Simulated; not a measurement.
ZnSiP$_{2}$:
```xyz
8
Lattice="-2.6765 2.6765 5.2228 2.6765 -2.6765 5.2228 2.6765 2.6765 -5.2228" Properties=species:S:1:pos:R:3 pbc="T T T"
Zn     0.0000     2.6765     2.6114
Zn     0.0000     0.0000     0.0000
Si     2.6765     0.0000     2.6114
Si     0.0000     0.0000     5.2228
P      1.3383     1.4161    -1.3057
P      1.3383     1.2604     3.9171
P      3.9370     1.3383     1.3057
P     -1.2604     1.3383     6.5286
```

Tensor components refer to the Cartesian frame of this cell.

Question: Give the high-frequency dielectric tensor and the Born effective charge tensors of the independent atoms from DFPT, plane-wave PAW PBEsol.

Answer: 
ε∞:
```
10.8  0.00  0.00
0.00  10.8  0.00
0.00  0.00  10.9
```
Z* of atom 1 (Zn), rows: field, columns: displacement, in e:
```
 1.64   0.03   0.00
-0.03   1.64   0.00
 0.00   0.00   1.38
```
Z* of atom 3 (Si), rows: field, columns: displacement, in e:
```
 2.08  -0.10   0.00
 0.10   2.08   0.00
 0.00   0.00   2.34
```
Z* of atom 5 (P), rows: field, columns: displacement, in e:
```
-1.92   0.00  -0.22
 0.00  -1.80   0.00
-0.14   0.00  -1.86
```

Space group I-42d (chalcopyrite). The PBEsol relaxation kept the symmetry of its start.

Potentials: the later of the program's two PAW sets.
